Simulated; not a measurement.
Problem. Each is relaxed and computed with r²SCAN (plane waves, PAW). Which is the only metal?
(A) CsGeI3, R3m (Cs on 3a, Ge on 3a, I on 9b)
(B) SiGe, wurtzite
(C) NiCl2, R-3m (Ni on 3a, Cl on 6c)
(D) NiGe, Pnma (Ni on 4c, Ge on 4c)

Solution. D, NiGe, Pnma (Ni on 4c, Ge on 4c). NiGe: metal; SiGe: gap 0.66 eV (indirect); CsGeI3: gap 1.10 eV (direct); NiCl2: gap 2.27 eV (indirect). Spin orders computed, not proven ground states: NiCl2, R-3m (Ni on 3a, Cl on 6c) ferromagnetic. Standing as an ambient phase not checked: SiGe, wurtzite; CsGeI3, R3m (Cs on 3a, Ge on 3a, I on 9b); NiCl2, R-3m (Ni on 3a, Cl on 6c). Began spin-polarised and lost the moments: NiGe, Pnma (Ni on 4c, Ge on 4c). Weakly bound layers, chains or molecules computed without a dispersion correction, so cells and soft constants are ill determined: NiCl2, R-3m (Ni on 3a, Cl on 6c). All cells were relaxed under the symmetry of their starts (and spin orders); stability against distortions was not tested throughout. Spin–orbit coupling is left out wherever it is not named.

Potentials: the later of the program's two PAW sets.
